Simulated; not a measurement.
Theory: DFT PBE, scalar-relativistic, plane waves, PAW. All cells share a 420 eV cutoff and Γ-centred k meshes spaced at most 0.3 Å⁻¹ (0.19 for metals, 2π included).

These are static lattice energies at zero pressure. The comparison covers the computed candidates alone. The k mesh leaves about 4 meV/atom of noise in metals. Spin–orbit coupling is left out. No run is spin-polarised.

4 distinct structures were compared, and only named types are asked about.

Q: Which is lower for HfBe₂, the AlB2 or the cubic Laves (C15) structure, and by how much?

A: The AlB2 structure, by 105 meV/atom. It takes 13.1 Å³/atom against 12.8.

Cost: 9 of the runs behind this (PBE cell relaxation) took 12 to 62 s of wall time each (median 20 s), on 1 to 8 threads of various Arm Neoverse and Intel Xeon processors (where recorded). Some shared hosts; development build.
